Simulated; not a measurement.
Phonons of a relaxed structure of PbSe by density-functional perturbation theory (low response-accuracy setting, no LO–TO term) at Γ and zone-boundary points with q components 0 or ½ of the primitive reciprocal vectors. These are PBE (plane waves to 420 eV, PAW, scalar-relativistic) values and carry that method's errors. Γ-centred k-mesh 10×10×10, Fermi–Dirac smearing 0.05 eV. The values are rounded to 5 cm⁻¹; in metals and narrow-gap cells they move by 10 % and more with mesh and smearing.

```
CELL_PARAMETERS angstrom
      0.00000     3.10897     3.10897
      3.10897     0.00000     3.10897
      3.10897     3.10897     0.00000
ATOMIC_POSITIONS crystal
  Pb 0.00000 0.00000 0.00000
  Se 0.50000 0.50000 0.50000
```

Space group Fm-3m (No. 225), rock salt type.

**Question.** Is this structure dynamically stable at those wavevectors?

**Answer.** No instability shows at these points (nothing beyond 15i cm⁻¹, the threshold used here). Other wavevectors were not sampled, so this does not prove stability.

**Question.** Give the phonon wavenumbers.

**Answer.** 
| q | wavenumbers (cm⁻¹; i marks imaginary) |
|---|---|
| Γ | 0 (×3), 30 (×3) |
| L (½, 0, 0) | 50 (×2), 95, 115 (×2), 135 |
| X (½, ½, 0) | 30 (×2), 40, 65 (×2), 80 |

No spin polarisation in the result.
